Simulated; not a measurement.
CsCaH₃:
```xyz
5
Lattice="4.5405 0.0000 0.0000 0.0000 4.5405 0.0000 0.0000 0.0000 4.5405" Properties=species:S:1:pos:R:3 pbc="T T T"
Cs     0.0000     0.0000     0.0000
Ca     2.2703     2.2703     2.2703
H      2.2703     0.0000     2.2703
H      0.0000     2.2703     2.2703
H      2.2703     2.2703     0.0000
```

Relaxed with PBEsol. Special points in fractions of this cell's reciprocal vectors: Γ (0.000, 0.000, 0.000); X (0.000, 0.500, 0.000); M (0.500, 0.500, 0.000); R (0.500, 0.500, 0.500).

Task: List the band energies nearest the valence-band maximum at these points for PBEsol with spin–orbit coupling in a plane-wave PAW code.

Result: In eV from the valence-band maximum; about four levels below and three above (degenerate sets whole), none deeper than 8.9 eV; points with the same levels are listed once.

```
k                    below                          above
-  -----------------------  -----------------------------
Γ  -0.85 -0.85 -0.85 -0.85            5.52 5.52 5.52 5.52
X  -0.99 -0.99 -0.56 -0.56            4.67 4.67 5.27 5.27
M    -0.10 -0.10 0.00 0.00            2.83 2.83 4.28 4.28
R  -0.73 -0.73 -0.73 -0.73  4.43 4.43 4.71 4.71 4.71 4.71
```

Space group Pm-3m (cubic perovskite). The workflow started from a Materials Project entry (that database holds measured and hypothetical structures alike); the Crystallography Open Database copy checked does not list it. Whether it is the stable phase at ambient conditions was not checked. The cell was relaxed with PBEsol under the symmetry of its start; its stability against distortions is not shown here.

Potentials: the later of the program's two PAW sets.
